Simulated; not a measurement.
**Structures of Ca₃Si: which is lowest?**

Plane-wave DFT with scalar-relativistic PAW potentials, cutoff 420 eV, Γ-centred meshes chosen by cell and gap, Gaussian smearing with energies taken to zero width. Every cell was relaxed (cell and atoms) in a run of its own, within the symmetry of its start. Functional: PBEsol.

Relaxed structures (starts from databases or built by putting these elements on another compound's sites):
A. Fm-3m, 4 atoms in the computed cell, a = 7.551 Å; sites (symmetry × multiplicity) Ca -43m × 8 + m-3m × 4, Si m-3m × 4; start: built
B. Pm-3m, 4 atoms in the computed cell, a = 4.765 Å; sites (symmetry × multiplicity) Si m-3m × 1, Ca 4/mm.m × 3; start: built

**Question.** Rank them by energy. Could pressure change the order?

**Answer.**
| structure | group | E − E(lowest) (meV/atom) | V (Å³/atom) | gap on mesh (eV) |
| --- | --- | --- | --- | --- |
| B | Pm-3m | 0.0 | 27.05 | 0.00 |
| A | Fm-3m | 171 | 26.90 | 0.00 |

B is lowest, 171 meV/atom under A. The two lowest differ in volume by under 3 %, too little for a first-order estimate of what pressure does to that pair (other pairs aren't weighed here); with rigid cells even 3 % in favour of the higher one would need about 34 GPa. Other structures may lie lower than all of these, and vibrations aren't counted.

Two timed runs behind this (PBEsol cell relaxation; inputs of 4 atoms) took 10 s of wall time each, on one thread of Intel Xeon 6975P-C (Granite Rapids). Launch command: `dft run input.yaml --threads 1 --pin off --max-ram 2560MiB --backend cpu --events-out ev --progress --plain --runs-dir out`. The hosts were shared, so the times are rough. The program was a development build.
